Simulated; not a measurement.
InPd3N (anti-perovskite, Pm-3m) under volume change, the unnamed program at the r²SCAN level (PAW), scaled uniformly.

```tsv
V (Å³/atom)	E − E(relaxed) (meV/atom)	P (GPa)
13.287	77.1	20.70
13.725	___	___
14.163	7.5	5.67
14.601	0.0	0.00
15.040	6.6	-4.71
15.478	25.0	-8.61
15.916	___	___
```

Question: Fill in the missing entries.

Answer: 
- 13.725, E − E(relaxed) (meV/atom): 32.1
- 13.725, P (GPa): 12.49
- 15.916, E − E(relaxed) (meV/atom): 53.1
- 15.916, P (GPa): -11.83

Question: What does a third-order Birch–Murnaghan fit give for V₀, B₀ and B′?

Answer: V₀ = 14.60 Å³/atom, B₀ = 172 GPa, B′ = 5.2.

The start of the workflow was typed in or built on a structure type; neither database checked (COD, Materials Project) lists it. Its standing as an ambient phase is unchecked. Symmetry was held in the r²SCAN relaxation; whether a distortion lowers the energy is not shown. No spin polarisation was allowed.

Potentials: the earlier of the program's two PAW sets. The files were generated under PBE; for other functionals the program regenerates the frozen cores, and for LDA and PBEsol the local potential too.
